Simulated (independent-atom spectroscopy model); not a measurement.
Simulated: angle-resolved photoelectron peak ratio of a uniform film on a substrate, with effective attenuation lengths from TPP-2M inelastic mean free paths (nominal band gaps) corrected for elastic scattering by the single-scattering albedo, Dirac-Hartree-Slater cross sections, magic-angle geometry in the dipole approximation. Angles are from the surface normal. Film TiSi₂ (3.65 g/cm³) on GaN (6.15 g/cm³), photon energy 1486.7 eV, peaks Ti 2p3/2 (film) and Ga 2p3/2 (substrate).

Attenuation lengths: 1.91 nm for the film peak in the film, 0.816 nm for the substrate peak in the film and 0.707 nm in the substrate.

Problem. The model is R = R∞·[1 − exp(−d/(L_f cos θ))]/exp(−d/(L_s cos θ)), with L_f and L_s the lengths of the film and substrate peaks in the film, and R∞ = 0.3090 the ratio of the two bulk signals. How thick is the film?

```tsv
emission angle (°)	film/substrate ratio
0	2.33
10	2.44
20	2.82
30	3.67
40	5.65
45	7.65
50	11.3
55	18.6
```

Solution. d = 2.0 nm. At normal emission 1 − exp(−d/L_f) = 0.648 and exp(−d/L_s) = 0.0861, which gives R ≈ 2.33.
